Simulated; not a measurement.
Data:

MgO:
```cif
data_Mg2O2
_chemical_formula_sum 'Mg2 O2'
_space_group_name_H-M_alt 'P63/mmc'
_space_group_IT_number 194
_space_group_name_Hall '-P 6c 2c'
_cell_length_a 2.92101
_cell_length_b 2.92101
_cell_length_c 5.08916
_cell_angle_alpha 90.000
_cell_angle_beta 90.000
_cell_angle_gamma 120.000
loop_
_atom_site_label
_atom_site_type_symbol
_atom_site_symmetry_multiplicity
_atom_site_Wyckoff_symbol
_atom_site_fract_x
_atom_site_fract_y
_atom_site_fract_z
_atom_site_occupancy
Mg1 Mg 2 a 0.00000 0.00000 0.00000 1
O1 O 2 c 0.33333 0.66667 0.25000 1
```

This is the HSE06-relaxed structure.

Q: All from DFT-HSE06 with PAW potentials, unless another level is named. Predict the band gap.

A: 6.22 eV (direct).

Q: Give the valence-band maximum.

A: at Γ.

Space group P6_3/mmc (NiAs type). A made-up cell: these elements were put on the sites of a structure type; the Crystallography Open Database copy checked does not list it. It is not the phase usual at ambient conditions (space group No. 225). The HSE06 relaxation kept the symmetry of its start; whether a distortion lowers the energy is not shown. The hybrid was solved on a coarse mesh, the path and, where they were found, the r²SCAN edge points; its band edges are the extreme levels among these.

Potentials: the later of the program's two PAW sets.
